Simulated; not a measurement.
## TlIO₃, a known structure type with other elements, at an estimated volume

```
Tl I O
1.0
     4.26997    0.00000    0.00000
     0.00000    4.26997    0.00000
     0.00000    0.00000    4.26997
Tl I O
1 1 3
Direct
  0.00000 0.00000 0.00000
  0.50000 0.50000 0.50000
  0.50000 0.50000 0.00000
  0.00000 0.50000 0.50000
  0.50000 0.00000 0.50000
```

The numbers come from plane-wave PAW DFT: PBE, no spin polarisation, 420 eV, 6×6×6 Γ-centred k points, gaussian occupations (width 0.0176 eV). Nothing was relaxed.

Contacts: I–O at 2.13 Å: least valence density 0.69 e/Å³ and ELF 0.40 there. Tl–O at 3.02 Å: least valence density 0.11 e/Å³ and ELF 0.07 there. These are pseudo-fields; inside the PAW spheres they differ from the all-electron ones.
Charges: Bader charges in e: Tl +0.76, I +2.33, O -1.03. In the mean I gives up most and O takes most.
Stress: The pressure is -0.8 GPa (compression positive), so with the atoms held at these fractions the cell would first shrink.
Formation energy: -0.25 eV an atom against the elements' usual phases (free molecules for gases, crystals otherwise, with no correction for O₂ or N₂), so it is bound against them; other compounds may still compete. Relaxing would lower it.
Electronic structure: It is a metal, with about 0.18 states/eV a cell as the mean within 0.25 eV of the Fermi level, mostly I p (40 %) and O p (40 %).

Origin: a known structure type with other elements, at an estimated volume, so it need not be a known compound.

Cost: the run behind this (5 atoms in its input) took 45 s (wall time) on one thread (processor not recorded). The program was a development build.
